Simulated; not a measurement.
# SiW2 and its competing phases

Method: DFT PBE, scalar-relativistic, plane waves, PAW. Settings: cutoff 420 eV, Γ-centred meshes spaced at most about 0.3 Å⁻¹, and about 0.25 Å⁻¹ or finer for metals (2π included), Gaussian smearing. No spin polarisation.

Energies over the elements count from the elements' standard structures at the same level, with no fitted energy shifts.

All energies are static (0 K, no zero-point motion). Spin–orbit coupling, which can matter for W, is left out.

The competitors are the elements and 4 reference phases of this chemical system (from databases or known types: Si2W, Si2W3, Si3W5, SiW), relaxed at the same level; other known phases may be missing.

The candidate was reached from: a relaxed cell, shaken at random and relaxed again.

```cif
data_structure
_symmetry_space_group_name_H-M 'I4/mmm'
_symmetry_Int_Tables_number 139
_cell_length_a 3.2116
_cell_length_b 3.2116
_cell_length_c 8.6559
_cell_angle_alpha 90.000
_cell_angle_beta 90.000
_cell_angle_gamma 90.000
_cell_volume 89.28
loop_
_atom_site_label
_atom_site_type_symbol
_atom_site_symmetry_multiplicity
_atom_site_Wyckoff_symbol
_atom_site_fract_x
_atom_site_fract_y
_atom_site_fract_z
_atom_site_occupancy
Si1 Si 2 a 0.00000 0.00000 0.00000 1
W1 W 4 e 0.00000 0.00000 0.33632 1
```

The lowest competing mixture at this composition:

```tsv
phase	space group	source	share of atoms	ΔE_f (eV/atom)
W	-	element	0.5000	0.000
Si2W	I4/mmm (No. 139)	Materials Project	0.5000	-0.339
```

**Question.** What are the hull's energy here, the candidate's formation energy and its margin?

**Answer.** The hull lies at -0.170 eV/atom, the weighted sum of the last column. The candidate has 0.063 eV/atom, which is 0.23 eV/atom above it. The candidate matches no cell in the subsets of the Crystallography Open Database and the Materials Project at hand. A phase this far over the hull is unlikely to be made. It has the MoSi2 (C11b) type.
